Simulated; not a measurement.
A starting guess for TiGe:

```yaml
crystal:
  lattice:
    - [3.54896, 0.00000, 0.00000]
    - [-1.77448, 3.07349, 0.00000]
    - [0.00000, 0.00000, 3.46361]
  atoms:
    - { symbol: Ti, position: [0.00000, 0.00000, 0.00000] }
    - { symbol: Ge, position: [0.66667, 0.33333, 0.50000] }
```

Problem. What pressure does PBE (plane waves, PAW) find here?

Solution. -4.2 GPa.

Problem. Cell and atoms are relaxed under the start's symmetry. What changes?

Solution. The volume shrinks by 13.4 % and the energy changes by -240 meV/atom; space group P-6m2. Structure at the end of this first relaxation, on a coarse k-mesh:
```yaml
crystal:
  lattice:
    - [2.97299, 0.00000, 0.00000]
    - [-1.48650, 2.57469, 0.00000]
    - [0.00000, 0.00000, 4.27289]
  atoms:
    - { symbol: Ti, position: [0.00000, 0.00000, 0.00000] }
    - { symbol: Ge, position: [0.66667, 0.33333, 0.50000] }
```

The cell is a constructed one: a structure type filled with these elements; neither database checked (COD, Materials Project) lists it. Its standing as an ambient phase is unchecked. Symmetry was held in the PBE relaxation; whether a distortion lowers the energy is not shown. The run is not spin-polarised.

Potentials: the later of the program's two PAW sets.
